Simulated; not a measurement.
From formation energies to a reaction energy: Zr3H

The calculation used DFT PBE, scalar-relativistic, plane waves, PAW. All cells share a 420 eV cutoff and Γ-centred k meshes spaced at most about 0.3 Å⁻¹ (about 0.25 or finer for metals, 2π included). No spin polarisation.

Formation energies are uncorrected and refer to the elements' standard structures at the same level (H₂ as a molecule).

These are static total energies at zero pressure. With hydrogen, zero-point motion can shift formation energies by some tens of meV/atom.

A trial structure of Zr3H (reached from: SmTm3 type (P6_3/mmc); relaxed: space group P6_3/mmc (No. 194), a = 7.563 Å, c = 3.173 Å) has a formation energy of 0.312 eV/atom. At its composition the lowest mixture among the elements and 3 reference phases computed alike (others may be missing) consists of these:

| phase | source | ΔE_f (eV/atom) |
| --- | --- | --- |
| Zr (solid) | element | -0.001 |
| ZrH (P4_2/mmc) | COD | -0.433 |

The lowest database cell of Zr (-0.001) lies slightly below the reference, hence the non-zero entry.

Question: Write the balanced decomposition and find its energy per atom, per formula unit and per mole of formula units.

Answer: Balancing Zr and H gives Zr3H → 2 Zr + ZrH. The left side holds 4 atoms, and the products take 2/4 (Zr) and 2/4 (ZrH) of them. The mixture therefore lies at 2/4 × (-0.001) + 2/4 × (-0.433) = -0.217 eV/atom. The reaction energy is -0.217 − (0.312) = -0.529 eV/atom. Times 4 atoms that is -2.116 eV per Zr3H, and times 96.485 it is -204 kJ per mole of Zr3H. Decomposition is downhill, so the trial structure is unstable against this mixture.
